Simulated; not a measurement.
MgCu₃H (anti-perovskite, space group No. 221), PBEsol in a plane-wave PAW code, all energies at zero smearing, with the estimated change up to a 700 eV cutoff added, with one set of potentials and settings (totals compare only within such a set). Cell of 5 atoms (1 Mg, 3 Cu, 1 H): -21693.848 eV.

```json
[
 {"element": "Mg", "reference phase": "P6_3/mmc, 2 atoms in the cell", "E (eV/atom)": "-1912.0525"},
 {"element": "Cu", "reference phase": "Fm-3m, 1 atoms in the cell", "E (eV/atom)": "-6588.7834"},
 {"element": "H", "reference phase": "Cmce, 4 atoms in the cell", "E (eV/atom)": "-15.6186"}
]
```

Formation energy per atom, worked out: (-21693.848 − 1×(-1912.0525) − 3×(-6588.7834) − 1×(-15.6186))/5 = 0.035 eV/atom (3 kJ per mol of atoms), at 0 K, without zero-point energy or fitted corrections.

Space group Pm-3m (anti-perovskite). The start of the workflow was typed in or built on a structure type; neither database checked (COD, Materials Project) lists it. Its standing as an ambient phase is unchecked. The cell was relaxed with PBEsol under the symmetry of its start; its stability against distortions is not shown here. The run is not spin-polarised. The references are the lowest solids computed at this level, not always the standard phases (solids in place of the gases).

Potentials: the earlier of the program's two PAW sets. The files were generated under PBE; for other functionals the program regenerates the frozen cores, and for LDA and PBEsol the local potential too.
